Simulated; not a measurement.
**Calculated with an electronic-structure code: Sb$_{2}$Au, relaxation**

Input:

```yaml
crystal:
  lattice:
    - [6.530927, 0.0, 0.0]
    - [0.0, 6.530927, 0.0]
    - [0.0, 0.0, 6.530927]
  atoms:
    - { symbol: Au, position: [0.0, 0.0, 0.0] }
    - { symbol: Au, position: [0.5, 0.0, 0.5] }
    - { symbol: Au, position: [0.5, 0.5, 0.0] }
    - { symbol: Au, position: [0.0, 0.5, 0.5] }
    - { symbol: Sb, position: [0.385, 0.385, 0.385] }
    - { symbol: Sb, position: [0.115, 0.615, 0.885] }
    - { symbol: Sb, position: [0.885, 0.115, 0.615] }
    - { symbol: Sb, position: [0.615, 0.885, 0.115] }
    - { symbol: Sb, position: [0.615, 0.615, 0.615] }
    - { symbol: Sb, position: [0.885, 0.385, 0.115] }
    - { symbol: Sb, position: [0.115, 0.885, 0.385] }
    - { symbol: Sb, position: [0.385, 0.115, 0.885] }
  symmetry: { tolerance: 0.0003 }
kpoints:
  mp_grid: { grid: [4, 4, 4], shift: [0, 0, 0] }
magnetization:
  spin_polarized: false
scf:
  occupations: { method: cold, width: 0.0573 }
  lower_state_search: "off"
hamiltonian:
  pseudopotentials: { kind: paw }
  xc: r2scan
  hubbard:
    projectors: all-electron-ortho-atomic
    sites: [{ species: Au, l: d, u_eff: 3.35 }]
basis:
  ecutwfc: 500
  fft_grid_basis: typed
relax:
  max_steps: 40
  f_tol: 0.03
output:
  forces: true
  stress: true
  eigenvalues: true
  bader: true
  populations: true
  elf: true
  write_potential: true
  volumetric_format: npy
  dos:
    e_range: [-12, 8]
    de: 0.05
    projected: { site_lists: { Au: [Au], Sb: [Sb] } }
  write_density: true
checkpoint:
  read: saved_state
```

The command:

```bash
dft run input.yaml --threads 2 --pin off --max-ram 3584MiB --backend cpu --events-out ev --progress --plain --runs-dir out
```

Origin of the cell: a known structure type with other elements, at an estimated volume, so it need not be a known compound.

The saved state is a converged single point of the same cell.

Output (shortened):

```
Warning: output.stress: scf.convergence.dr2_threshold = 1e-7 eV (the SCF's general default) is looser than the 1.2e-9 eV advised for a printed stress (1e-10 eV for each atom of the cell: 12). […]
Au: projections on atomic orbitals take those of the free atom [Kr 4d10 4f14] 5s2 5p6 5d10 6s1, of charge +0.00 (hamiltonian.pseudopotentials.projection_atoms); the dataset's partial waves le […]
Sb: projections on atomic orbitals take those of the free atom [Kr] 4d10 5s2 5p3, of charge +0.00 (hamiltonian.pseudopotentials.projection_atoms); the dataset's partial waves leave at most 3. […]
Pseudopotentials: kind: paw
Pseudopotential: Au, paw, valence charge 19, recommended cutoff 500 eV (meta_gga), Au.paw
Pseudopotential: Sb, paw, valence charge 15, recommended cutoff 500 eV (meta_gga), Sb.paw
Functional definition: r2SCAN
  exchange = r2scan_x(k0 = k0, k1 = k1, a1 = a1)
  correlation = r2scan_c
Crystal: 12 atoms, lattice volume = 278.564 Å³
Basis set: ecut = 500 eV, 7075 PW (Γ), exchange–correlation on 192×192×192 points (64 copies of the dense FFT grid, shifted against one another)
[… 11 lines left out …]
Initial density: read from a saved state, or passed on in memory by an earlier SCF of this step, an earlier step, the calling program or the single point that the run made first
Functional: x = r2scan, c = r2scan; τ floored in thin density (d = 2e-4 eV/Å³)
SCF iter   1: F=—  HF=-104643.511223 eV  Δρ=2.01e-3  dr2=2.90e-3  dr2_τ=7.01e-3
SCF iter   2: F=—  HF=-104643.545465 eV  S|Δr|=    0.00e0  Δρ=1.12e-3  dr2=1.10e-3  dr2_τ=3.99e-4
SCF iter   3: F=—  HF=-104643.548966 eV  S|Δr|=    0.00e0  Δρ=2.33e-4  dr2=1.61e-4  dr2_τ=3.79e-5
SCF iter   4: F=—  HF=-104643.548965 eV  S|Δr|=    0.00e0  Δρ=1.02e-4  dr2=8.97e-6  dr2_τ=3.27e-6
SCF iter   5: F=—  HF=-104643.549296 eV  S|Δr|=    0.00e0  Δρ=1.75e-5  dr2=5.87e-7  dr2_τ=9.91e-8
SCF iter   6: F=-104643.549297 eV  HF=-104643.549297 eV  S|Δr|=    0.00e0  Δρ=4.63e-6  dr2=4.38e-8  dr2_τ=7.97e-9
relax step   1: F+E_penalty+E_count = -104643.549297 eV  Δ(F+E_penalty+E_count) = +0.000e0 eV  max|allowed force component| = 1.133e0 eV/Å  Δτ_max = 0.0000 Å  (6 SCF iters, accepted)
relax step   2: F+E_penalty+E_count = -104643.977897 eV  Δ(F+E_penalty+E_count) = -4.286e-1 eV  max|allowed force component| = 4.313e-1 eV/Å  Δτ_max = 0.1950 Å  (6 SCF iters, dr2 threshold 8.02e-5 eV, accepted)
relax step   3: F+E_penalty+E_count = -104643.667016 eV  Δ(F+E_penalty+E_count) = +3.109e-1 eV  max|allowed force component| = 1.013e0 eV/Å  Δτ_max = 0.1871 Å  (7 SCF iters, dr2 threshold 1.16e-5 eV, rejected (line search))
relax step   4: F+E_penalty+E_count = -104644.260674 eV  Δ(F+E_penalty+E_count) = -2.828e-1 eV  max|allowed force component| = 2.503e-2 eV/Å  Δτ_max = 0.0935 Å  (8 SCF iters, accepted)
SCF 5 converged in 2 iterations: F = -104644.260674 eV  dr2 = 2.60e-9
SCF converged after 2 iterations
Stability not checked: this state was not tested for a lower state beside it, because cold or Methfessel-Paxton smearing, or corrected tetrahedra, fill the levels in a way that the test cannot read (fill_not_monotonic; […]
Free energy (F): -104644.260674 eV
Harris-Foulkes:  -104644.260674 eV  (|F-HF|=7.86e-10)
Internal energy: -104644.253347 eV  (E = F + TS)
E sigma→0 (E₀):  -104644.258231 eV
Entropy (-TS):   -0.007326 eV (-0.611 meV/atom)
Fermi energy:    14.166368 eV
--- Per-component energies (eV) ---
  E_band       = -2468.039856
  E_kinetic    = 4092.044783
  E_local      = -20811.894603  (includes V_loc(G=0)·N_el)
  E_nonlocal   = 3202.703663
  E_hartree    = 9296.435577
  E_xc         = -1902.985209
  E_vxc        = -2068.672118  (∫ρ·V_xc dr)
  E_hubbard    = 2.467556  (on-site DFT+U / exact-exchange correction)
  E_vhub       = -59.424876  (the Hubbard potential's part of the band-sum identity)
  E_paw        = -75740.761276  (= ΣΔE_a)
  E_vpaw       = -5556.994307  (= ΣTr[D̂ρ^β])
  E_aug_tail   = 0.002849  (compensation charges beyond the density's cutoff)
  E_vtau       = 141.324688  (kinetic-family band-sum trace: ∫τ·v_τ [+ j·A + Jᵃ·Aᵃ] dr)
  E_ewald      = -22785.609689
  E_core_change = 3.343001  (= ΣΔE_core)
  E_smearing   = -0.007326  (= −TS)
  Σ components = -104644.260674   (vs F -104644.260674, Δ=0.00e0)
--- Forces (eV/Å), atoms counted from 1 ---
  atom   1  Au     0.000000    -0.000000     0.000000
  atom   2  Au     0.000000    -0.000000    -0.000000
  atom   3  Au    -0.000000    -0.000000     0.000000
  atom   4  Au     0.000000    -0.000000    -0.000000
  atom   5  Sb    -0.025029    -0.025029    -0.025029
  atom   6  Sb     0.025029     0.025029    -0.025029
  atom   7  Sb    -0.025029     0.025029     0.025029
  atom   8  Sb     0.025029    -0.025029     0.025029
  atom   9  Sb     0.025029     0.025029     0.025029
  atom  10  Sb    -0.025029    -0.025029     0.025029
  atom  11  Sb     0.025029    -0.025029    -0.025029
  atom  12  Sb    -0.025029     0.025029    -0.025029
  max |Σ_I F_I| component: 2.08e-17 eV/Å
--- Stress (GPa, compression-positive) ---
       10.577158      -0.000000       0.000000
       -0.000000      10.577158       0.000000
        0.000000       0.000000      10.577158
  P = ⅓ Tr σ = 10.5772 GPa (105.772 kbar)
Occupation matrices written to <dir>
--- Relaxed structure (4 steps of the walk, 3 accepted, 0 SCFs on fresh bases) ---
  F+E_penalty+E_count = -104644.260674 eV   max|allowed force component| = 2.503e-2 eV/Å
  atoms:
    - { symbol: Au, position: [3.541e-19, 7.083e-19, -1.770e-19] }
    - { symbol: Au, position: [0.5, 7.083e-19, 0.5] }
    - { symbol: Au, position: [0.5, 0.5, -1.770e-19] }
    - { symbol: Au, position: [3.541e-19, 0.5, 0.5] }
    - { symbol: Sb, position: [0.376031, 0.376031, 0.376031] }
    - { symbol: Sb, position: [0.123969, 0.623969, 0.876031] }
    - { symbol: Sb, position: [0.876031, 0.123969, 0.623969] }
    - { symbol: Sb, position: [0.623969, 0.876031, 0.123969] }
    - { symbol: Sb, position: [0.623969, 0.623969, 0.623969] }
    - { symbol: Sb, position: [0.876031, 0.376031, 0.123969] }
    - { symbol: Sb, position: [0.123969, 0.876031, 0.376031] }
    - { symbol: Sb, position: [0.376031, 0.123969, 0.876031] }
--- Löwdin populations: 12 sites ---
  site symbol       q [e]
     0     Au     18.4911
     1     Au     18.4911
     2     Au     18.4911
     3     Au     18.4911
     4     Sb     15.1221
     5     Sb     15.1221
     6     Sb     15.1221
     7     Sb     15.1221
     8     Sb     15.1221
     9     Sb     15.1221
    10     Sb     15.1221
    11     Sb     15.1221
  spilling = 0.005403 (of n_electrons = 196.000000)
--- Bader charges: 12 sites ---
  site symbol  charge [e]  shift [e]
     0     Au     -0.7936     0.0008
     1     Au     -0.7936     0.0008
     2     Au     -0.7936     0.0008
     3     Au     -0.7936     0.0008
     4     Sb      0.3968     0.0004
     5     Sb      0.3968     0.0004
     6     Sb      0.3968     0.0004
     7     Sb      0.3968     0.0004
     8     Sb      0.3968     0.0004
     9     Sb      0.3968     0.0004
    10     Sb      0.3968     0.0004
    11     Sb      0.3968     0.0004
  estimated error of the sums over rays = 5.3e-4 e
```

The starting structure.

Space group Pa-3 (No. 205); the run's cell has a = 6.531 Å, b = 6.531 Å, c = 6.531 Å, α = 90.00°, β = 90.00°, γ = 90.00°. Shortest distances: Sb–Sb 2.60 Å, Au–Sb 2.73 Å.

The relaxed structure.

Space group Pa-3 (No. 205); the run's cell has a = 6.531 Å, b = 6.531 Å, c = 6.531 Å, α = 90.00°, β = 90.00°, γ = 90.00°. Shortest distances: Au–Sb 2.71 Å, Sb–Sb 2.80 Å.

```
Free energy lowered by  : 59.3 meV/atom
Final pressure          : 10.58 GPa
Relaxation steps listed : 4
Gap on the mesh         : none (metal)
```

Caveats: no spin-orbit coupling, though heavy elements are present; the SCF threshold is looser than advised for a stress; the relaxation held the start's symmetry, so the end may be a saddle point.

The run took 2.6 min on 2 threads of Arm Neoverse V2, on a shared host, peak memory 1.6 GiB, from a saved density.
